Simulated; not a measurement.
Sc2CTe2:
```xyz
5
Lattice="3.4176 0.0000 0.0000 -1.7088 2.9597 0.0000 0.0000 0.0000 40.0000" Properties=species:S:1:pos:R:3 pbc="T T F"
Te     0.0000     1.9731    16.5009
Sc     1.7088     0.9866    18.7899
C      0.0000     0.0000    20.0000
Sc     0.0000     1.9731    21.2101
Te     1.7088     0.9866    23.4991
```
The layer is periodic in x and y and isolated along z.

Relaxed with r²SCAN+D4.

All from DFT-r²SCAN+D4 with PAW potentials, unless another level is named. Give the electronic character.

metallic.

Next, the gap with spin–orbit coupling?

none.

Predict the work function.

4.91 eV.

Space group P-3m1 (M2XT2 MXene (fcc sites)-type). The layer was typed in or built on a layer type; whether it exists free-standing was not checked. The r²SCAN+D4 relaxation kept the symmetry of its start; whether a distortion lowers the energy is not shown. The run is not spin-polarised. Spin–orbit coupling is left out wherever it is not named.

Potentials: the later of the program's two PAW sets.
